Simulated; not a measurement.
A run. Input:

Input:
```yaml
crystal:
  lattice:
    - [0.0, 3.3094951964, 3.3094951964]
    - [3.3094951964, 0.0, 3.3094951964]
    - [3.3094951964, 3.3094951964, 0.0]
  atoms:
    - { symbol: Cd, position: [0.0, 0.0, 0.0] }
    - { symbol: Te, position: [0.75, 0.75, 0.75] }
kpoints:
  mp_grid: { grid: [7, 7, 7] }
  band_path:
    path:
      - [[0.0, 0.0, 0.0], [0.5, 0.0, 0.5], [0.625, 0.25, 0.625]]  # Γ-X-U
      - [[0.375, 0.375, 0.75], [0.0, 0.0, 0.0], [0.5, 0.5, 0.5], [0.5, 0.25, 0.75], [0.5, 0.0, 0.5]]  # K-Γ-L-W-X
      - [VBM, CBM]
    npoints: 18
basis: { xc_grid: 2 }
hamiltonian:
  xc: pbe
  pseudopotentials: { paw: { folder: ./paw }, kind: paw }
scf:
  n_extra_bands: 8
  convergence: { dr2_threshold: 0.0000000001 }
  occupations: { method: fixed }
checkpoint: { write: static.run }
output:
  forces: true
  stress: true
  eigenvalues: true
  cutoff_correction: 700 eV
  dos:
    e_range: [-15.0, 12.0]
    de: 0.05
    nscf_kmesh: { grid: [11, 11, 11] }
    projected: { site_lists: { cell: [Cd, Te] } }
```

Output (shortened):

```
Pseudopotential: Cd, paw, valence charge 20
Pseudopotential: Te, paw, valence charge 16
Functional definition: PBE
Crystal: 2 atoms, lattice volume = 72.496 Å³
Basis set: ecut = 420 eV, 1411 PW (Γ), exchange–correlation on 64×64×64 points (8 copies of the dense FFT grid, shifted against one another)
Bands: 26, of which v1, the nominal top of the filled ones, is band 18 counted from 1 (17 counted from 0)
Symmetry: 24 space group operations
Space group: F-43m (ITA 216), of the structure as read, at distance tolerance 4.2e-5 Å
k-points: 20 of 343 (time reversal used)
SCF iter   1: F=—  HF=-15235.534893 eV  |F-HF|=—  |Δ(HF+E_count)|=         —  Δρ=2.10e-2  dr2=2.22e-1  ethr=3.10e-3  ⟨swp⟩=4.6  Hψ=1969  notcnv=0  defer=116
preconditioner: auto → none
SCF iter   2: F=—  HF=-15235.503213 eV  |F-HF|=—  |Δ(HF+E_count)|=   3.17e-2  Δρ=8.58e-3  dr2=4.64e-2  ethr=6.18e-4  ⟨swp⟩=4.0  Hψ=1113  notcnv=0  defer=116
SCF iter   3: F=—  HF=-15235.504112 eV  |F-HF|=—  |Δ(HF+E_count)|=   8.99e-4  Δρ=4.28e-3  dr2=8.40e-3  ethr=1.29e-4  ⟨swp⟩=2.4  Hψ=681  notcnv=0  defer=117
SCF iter   4: F=—  HF=-15235.505170 eV  |F-HF|=—  |Δ(HF+E_count)|=   1.06e-3  Δρ=5.48e-4  dr2=8.24e-5  ethr=2.33e-5  ⟨swp⟩=2.0  Hψ=898  notcnv=0  defer=115
SCF iter   5: F=—  HF=-15235.505243 eV  |F-HF|=—  |Δ(HF+E_count)|=   7.35e-5  Δρ=1.00e-4  dr2=3.96e-6  ethr=2.29e-7  ⟨swp⟩=3.0  Hψ=891  notcnv=0  defer=116
SCF iter   6: F=—  HF=-15235.505249 eV  |F-HF|=—  |Δ(HF+E_count)|=   6.03e-6  Δρ=3.09e-5  dr2=7.20e-7  ethr=1.10e-8  ⟨swp⟩=2.0  Hψ=741  notcnv=0  defer=110
SCF iter   7: F=—  HF=-15235.505239 eV  |F-HF|=—  |Δ(HF+E_count)|=   1.06e-5  Δρ=3.35e-6  dr2=9.15e-9  ethr=2.00e-9  ⟨swp⟩=2.0  Hψ=747  notcnv=0  defer=110
SCF iter   8: F=—  HF=-15235.505239 eV  |F-HF|=—  |Δ(HF+E_count)|=   1.45e-8  Δρ=6.69e-7  dr2=2.07e-10  ethr=2.54e-11  ⟨swp⟩=2.0  Hψ=641  notcnv=0  defer=110
SCF iter   9: F=-15235.505239 eV  HF=-15235.505239 eV  |F-HF|=7.28e-12  |Δ(HF+E_count)|=  5.06e-10  Δρ=7.30e-8  dr2=3.60e-12  ethr=1.00e-12  ⟨swp⟩=14.7  Hψ=3668  notcnv=0
SCF 1 converged in 9 iterations: F = -15235.505239 eV  dr2 = 3.60e-12
NSCF: frozen V_eff on 16 k-points
NSCF: frozen V_eff on 16 k-points
NSCF: frozen V_eff on 7 k-points
NSCF: frozen V_eff on 2 k-points
NSCF: frozen V_eff on 2 k-points
NSCF: frozen V_eff on 2 k-points
NSCF: frozen V_eff on 2 k-points
NSCF: frozen V_eff on 2 k-points
NSCF: frozen V_eff on 2 k-points
NSCF: frozen V_eff on 129 k-points
NSCF: frozen V_eff on 56 k-points
SCF converged after 9 iterations
Free energy (F): -15235.505239 eV
Harris-Foulkes:  -15235.505239 eV  (|F-HF|=7.28e-12)
Internal energy: -15235.505239 eV  (E = F + TS)
E sigma→0 (E₀):  -15235.505239 eV
Estimated correction to a cutoff of 700 eV: -0.002328 eV
Fermi energy:    6.589988 eV
--- Per-component energies (eV) ---
  E_band       = -815.520724
  E_kinetic    = 611.907490
  E_local      = -5946.539863  (includes V_loc(G=0)·N_el)
  E_nonlocal   = 186.364861
  E_hartree    = 2792.788701
  E_xc         = -278.219399
  E_vxc        = -296.958537  (∫ρ·V_xc dr)
  E_paw        = -8771.930720  (= ΣΔE_a)
  E_vpaw       = -955.872472  (= ΣTr[D̂ρ^β])
  E_aug_tail   = 0.000436  (compensation charges beyond the density's cutoff)
  E_ewald      = -3829.876745
  E_smearing   =  0.000000  (= −TS)
  E_closure    = 0.000000  (closes the sum)
  Σ components = -15235.505239   (vs F -15235.505239, Δ=0.00e0)
  [band-id]    e_kinetic+e_local+e_nonlocal+2·e_hartree+e_vxc+e_vpaw+e_augmentation_tail = -815.520683   (vs E_band -815.520724, Δ=4.12e-5)
--- Forces (eV/Å), atoms counted from 1 ---
  atom   1  Cd     0.00000000     0.00000000     0.00000000
  atom   2  Te     0.00000000     0.00000000     0.00000000
  max |Σ_I F_I| component: 3.70e-17 eV/Å
--- Stress (GPa, compression-positive) ---
       -0.000093       0.000000       0.000000
        0.000000      -0.000093       0.000000
        0.000000       0.000000      -0.000093
  P = ⅓ Tr σ = -0.0001 GPa (-0.001 kbar)
--- Band table (eV; the first three rows and the last of 20) ---
  k-point 0: bands = ["-95.3942", "-56.4505", "-56.4505", "-56.4505", "-29.2939", "-29.2939", "-29.2939", "-29.2880", "-29.2880", "-4.2427", "-1.4923", "-1.4923", "-1.4923", "-1.2756", "-1.2756", "6.5900", "6.5900", "6.5900", "7.1722", "11.2430", "11.2430", …
  k-point 1: bands = ["-95.3942", "-56.4505", "-56.4505", "-56.4505", "-29.2939", "-29.2938", "-29.2938", "-29.2880", "-29.2880", "-4.1780", "-1.4806", "-1.4806", "-1.4364", "-1.2763", "-1.2763", "5.2048", "6.4378", "6.4378", "8.1768", "11.2200", "11.4859", …
  k-point 2: bands = ["-95.3942", "-56.4505", "-56.4505", "-56.4505", "-29.2939", "-29.2937", "-29.2937", "-29.2879", "-29.2879", "-4.0330", "-1.4568", "-1.4568", "-1.2747", "-1.2747", "-1.2558", "3.6778", "6.1405", "6.1405", "8.4697", "11.8058", "11.8058", …
  k-point 19: bands = ["-95.3942", "-56.4505", "-56.4505", "-56.4505", "-29.2939", "-29.2937", "-29.2935", "-29.2880", "-29.2878", "-3.8077", "-1.3967", "-1.3847", "-1.3003", "-1.2717", "-0.8087", "2.7121", "4.3513", "4.9802", "10.1879", "11.3187", "12.4189", …
```

Cost: roughly 23 core-seconds on shared cores.

Symmetry was held in the PBE relaxation. Scalar-relativistic: spin–orbit coupling is off unless named, which matters more the heavier the elements.

Potentials: the earlier of the program's two PAW sets.

The program is a plane-wave DFT code.
